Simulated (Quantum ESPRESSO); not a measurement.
```
CaSrCl2H2
1.0
    3.98759     0.00000     0.00000
    0.00000     3.98759     0.00000
    0.00000     0.00000     6.97892
Sr Ca H Cl
1 1 2 2
Direct
  0.00000   0.50000   0.80159
  0.50000   0.00000   0.19350
  0.50000   0.50000   0.00911
  0.00000   0.00000   0.00911
  0.50000   0.00000   0.64447
  0.00000   0.50000   0.34223
```
The cell was made here from a computed Materials Project entry: one of 2 Ca replaced by Sr, cell and atoms relaxed (PBE without dispersion, pw.x of a modified build of Quantum ESPRESSO, symmetry kept). The parent is CaHCl in P4/nmm; whether this form has been observed was not checked. The swapped cell is a model, not a known phase. Stability against distortions was not tested.

A lattice sum over point charges, one formal value an element (Ca +2, H -1, Cl -1, Sr +2), with no Sternheimer factor, costs far less than a self-consistent run. Taken along the main axis of each site's self-consistent tensor, it gives:

```json
[
 {"site": "Sr (atom 1)", "V along that axis, point charges (a.u.)": "-0.004"},
 {"site": "Ca (atom 2)", "V along that axis, point charges (a.u.)": "0.005"},
 {"site": "Cl1 (atom 5)", "V along that axis, point charges (a.u.)": "-0.008"},
 {"site": "Cl2 (atom 6)", "V along that axis, point charges (a.u.)": "-0.008"}
]
```

Problem. How do the values of PBE PAW (JTH datasets; density from pw.x of Quantum ESPRESSO, gradients reconstructed from it by a script) compare?

Solution. 
```json
[
 {"site": "Sr", "Vzz, PAW (a.u.)": "0.089", "PAW over point charges": "-21"},
 {"site": "Ca", "Vzz, PAW (a.u.)": "0.096", "PAW over point charges": "21"},
 {"site": "Cl1", "Vzz, PAW (a.u.)": "-0.044", "PAW over point charges": "5.8"},
 {"site": "Cl2", "Vzz, PAW (a.u.)": "-0.210", "PAW over point charges": "25"}
]
```
Along that axis the sign differs on Sr.  Cores are frozen. Against all-electron runs on small test molecules, this scheme's |Vzz| missed by −3 to −9 % on Cl. Sr, Ca had no test against all-electron runs.
